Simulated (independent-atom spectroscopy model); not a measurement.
**X-ray reflectivity of Al₂O₃ / MgO**

Model calculation of the specular X-ray reflectivity by Parratt recursion with Névot-Croce roughness and Henke factors; no beam divergence or background; θ is the grazing angle of incidence, not 2θ. Photon energy 17479.3 eV; layers from the top.

```
layer  density (g/cm³)  thickness (nm)  roughness of its top (nm)
Al₂O₃             3.54            47.4                       0.98
  MgO             3.58       substrate                       0.59
```

```tsv
θ (°)	log₁₀ R
0.06	0.00
0.07	0.00
0.08	0.00
0.09	0.00
0.1	0.00
0.11	0.00
0.12	-0.01
0.13	-0.48
0.14	-0.94
0.15	-1.11
0.16	-1.36
0.17	-1.53
0.18	-1.65
0.19	-1.83
0.2	-1.97
0.21	-2.05
0.22	-2.19
0.23	-2.33
0.24	-2.40
0.25	-2.48
0.26	-2.62
0.27	-2.73
0.28	-2.78
0.29	-2.87
0.3	-2.99
0.31	-3.08
0.32	-3.13
0.33	-3.21
0.34	-3.34
0.35	-3.42
0.36	-3.45
0.37	-3.54
0.38	-3.66
0.39	-3.74
0.4	-3.77
0.41	-3.84
0.42	-3.97
0.43	-4.05
0.44	-4.08
0.45	-4.14
```

The reflectivity stays below one half from 0.13° on. Away from its ends the grid shows no minima deeper than 0.02 in log₁₀ R, and log₁₀ R is -4.1 at 0.45°.
